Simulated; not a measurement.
Phonons of a relaxed structure of AlRu by density-functional perturbation theory (low response-accuracy setting, no LO–TO term) at Γ and zone-boundary points with q components 0 or ½ of the primitive reciprocal vectors. Level of theory: r2SCAN (plane waves to 500 eV, PAW, scalar-relativistic). Γ-centred k-mesh 12×12×12, Fermi–Dirac smearing 0.05 eV. The values are rounded to 5 cm⁻¹; in metals and narrow-gap cells they move by 10 % and more with mesh and smearing.

```
CELL_PARAMETERS angstrom
      2.98255     0.00000     0.00000
      0.00000     2.98255     0.00000
      0.00000     0.00000     2.98255
ATOMIC_POSITIONS crystal
  Al 0.00000 0.00000 0.00000
  Ru 0.50000 0.50000 0.50000
```

Space group Pm-3m (No. 221), CsCl type.

Problem. Is this structure dynamically stable at those wavevectors?

Solution. No instability shows at these points (nothing beyond 15i cm⁻¹, the threshold used here). Other wavevectors were not sampled, so this does not prove stability.

Problem. Give the phonon wavenumbers.

Solution. 
```csv
q,wavenumbers (cm⁻¹; i marks imaginary)
Γ,"0 (×3), 325 (×3)"
"X (½, 0, 0)","165 (×2), 220, 295 (×2), 345"
"M (½, ½, 0)","120 (×2), 200, 285, 360 (×2)"
"R (½, ½, ½)","210 (×3), 350 (×3)"
```

No spin polarisation in the result.
